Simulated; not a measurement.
**FeCo, first-principles data**

FeCo:
```
CELL_PARAMETERS angstrom
      2.83842     0.00000     0.00000
      0.00000     2.83842     0.00000
      0.00000     0.00000     2.83842
ATOMIC_POSITIONS crystal
  Fe 0.00000 0.00000 0.00000
  Co 0.50000 0.50000 0.50000
```
The run is spin-polarised; directions of the spins, atom by atom: ↑ ↑.

Space group Pm-3m (No. 221), CsCl type; conventional cell a = b = c = 2.838 Å, α = β = γ = 90.00°.

Method: plane-wave PAW r²SCAN. The cell and atoms are relaxed at this level. Other levels are named where they apply.

**Cell and energy**

| Property | Value |
|---|---|
| Volume per atom | 11.43 Å³ |
| Density | 8.33 g/cm³ |
| Formation energy from the elements (no fitted shifts) | -0.22 eV/atom |

**Electronic structure**

| Property | Value |
|---|---|
| Electronic character | metallic (no gap) |
| Density of states at the Fermi level | 0.31 states/eV per atom (mean over ±0.08 eV) |

**Magnetism**

| Property | Value |
|---|---|
| Magnetic order | ferromagnetic |
| Net moment | 2.41 μB per atom |

**Mechanics**

| Property | Value |
|---|---|
| Bulk modulus (Birch–Murnaghan fit) | 199 GPa |
| Pressure derivative B′ | 4.3 |
| Elastic constants (relaxed ions, GPa) | C11 = 310, C12 = 144, C44 = 150 |
| Mechanical stability | stable (all eigenvalues of C positive) |
| Hill bulk and shear moduli | 199 and 118 GPa |
| Young's modulus | 297 GPa |
| Poisson's ratio | 0.25 |
| Debye temperature from the elastic constants | 553 K |

**Charges**

| Item | Result |
|---|---|
| Bader charges | Fe +0.27, Co -0.27 e |

Symmetry was held in the r²SCAN relaxation. Magnetic state: ferromagnetic, chosen from 5 collinear starts compared on coarse meshes (ties went to the first, and starts can fall back to one state), not a proven ground state. Textbook magnetic order: ferromagnetic. Other orbital occupations within this spin state were not tried. For itinerant 3d metals, meta-GGAs of the SCAN family and hybrids are commonly reported to give too large moments. As this level gives no gap, shear constants depend on the k-mesh and smearing (Fermi–Dirac, 0.1 eV here). The references are the lowest solids computed at this level, not always the standard phases.

Potentials: the later of the program's two PAW sets.
